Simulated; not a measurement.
Starting cell, Ca(MgBi)₂ (space group P-3m1):

```xyz
5
Lattice="4.7347 0.0000 0.0000 -2.3673 4.1003 0.0000 0.0000 0.0000 7.5977" Properties=species:S:1:pos:R:3 pbc="T T T"
Ca     0.0000     0.0000     0.0000
Mg     2.3673     1.3668     2.8194
Mg     0.0000     2.7336     4.7783
Bi     0.0000     2.7336     1.8015
Bi     2.3673     1.3668     5.7962
```

In this cell atom 1 (Ca, nearest neighbour Bi at 3.274 Å; its periodic images, 4.7 Å or more away, move with it) is moved by s along Cartesian z, unit vector (0.000, 0.000, 1.000); all other atoms and the cell stay fixed.

Computed with PBEsol (plane waves to 420 eV, PAW, scalar-relativistic). k mesh 9×9×5 (Γ-centred), Fermi-Dirac smearing 0.05 eV. F∥ is the force on the atom along that direction. Ca(MgBi)2 was relaxed with its symmetry unable to fall. Spin-orbit coupling is left out, though Bi is heavy.

```json
[
 {"s (Å)": "-0.330", "F∥ (eV/Å)": "1.213"},
 {"s (Å)": "-0.264", "F∥ (eV/Å)": "0.981"},
 {"s (Å)": "-0.198", "F∥ (eV/Å)": "0.742"},
 {"s (Å)": "-0.132", "F∥ (eV/Å)": "0.497"},
 {"s (Å)": "-0.066", "F∥ (eV/Å)": "0.250"},
 {"s (Å)": "0.000", "F∥ (eV/Å)": "0.000"},
 {"s (Å)": "0.066", "F∥ (eV/Å)": "-0.250"},
 {"s (Å)": "0.132", "F∥ (eV/Å)": "-0.497"},
 {"s (Å)": "0.198", "F∥ (eV/Å)": "-0.742"},
 {"s (Å)": "0.264", "F∥ (eV/Å)": "-0.981"},
 {"s (Å)": "0.330", "F∥ (eV/Å)": "-1.213"}
]
```

Problem. What is the force constant k = d²E/ds² of this move at s = 0?

Solution. 3.79 eV/Å². The forces along the line at the two nearest points give (0.250 − (-0.250)) / (2·0.066) = 3.79 eV/Å²; the next pair corrects for the finite step.

(A displaced cell: forces are minus the slopes of the energy, force constants its curvatures, and phonons follow from these.)
